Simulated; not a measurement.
Consider the following.

CeO2:
```xyz
3
Lattice="0.0000 2.6793 2.6793 2.6793 0.0000 2.6793 2.6793 2.6793 0.0000" Properties=species:S:1:pos:R:3 pbc="T T T"
Ce     0.0000     0.0000     0.0000
O      1.3397     1.3397     1.3397
O      4.0190     4.0190     4.0190
```

This is the LDA-relaxed structure.

### Question
All from plane-wave PAW LDA, unless another level is named. Predict the Young's modulus.

### Answer
231 GPa.

### Question
And the highest zone-centre frequency (without LO–TO term)?

### Answer
447 cm⁻¹.

### Question
Next, the vibrational entropy at 300 K?

### Answer
20.6 J/(K·mol of atoms).

Space group Fm-3m (fluorite). The cell was relaxed with LDA under the symmetry of its start; phonons on a q-mesh show no instability. No spin polarisation was allowed. The 4f shell is in the valence. No Hubbard U is applied. Scalar-relativistic: spin–orbit coupling is off unless named, which matters more the heavier the elements.

Potentials: the later of the program's two PAW sets.
